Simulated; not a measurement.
Q: SnSe in space group Cmcm (No. 63; Sn on 4c, Se on 4c) is relaxed with plane-wave PAW LDA. What lattice parameters of the conventional cell result?

A: a = 3.867 Å, b = 10.645 Å, c = 5.946 Å.

Q: Give the free coordinates with the occupied sites.

A: In one choice of origin and axes:

| atom | site | symmetry | x | y | z |
|---|---|---|---|---|---|
| Sn | 4c | m2m | 0.0000 | 0.1575 | 0.2500 |
| Se | 4c | m2m | 0.0000 | 0.1637 | 0.7500 |

Q: Is it a metal or does it have a gap at this level?

A: No gap at this level.

This is a known high-temperature phase of the composition, computed here at zero pressure and temperature. Symmetry was held in the LDA relaxation; of distortions, only those at the zone centre were tested. A crystal of weakly bound layers computed without a dispersion correction: the cell and the soft elastic constants depend strongly on that. Scalar-relativistic: spin–orbit coupling is off unless named, which matters more the heavier the elements.

Potentials: the later of the program's two PAW sets.
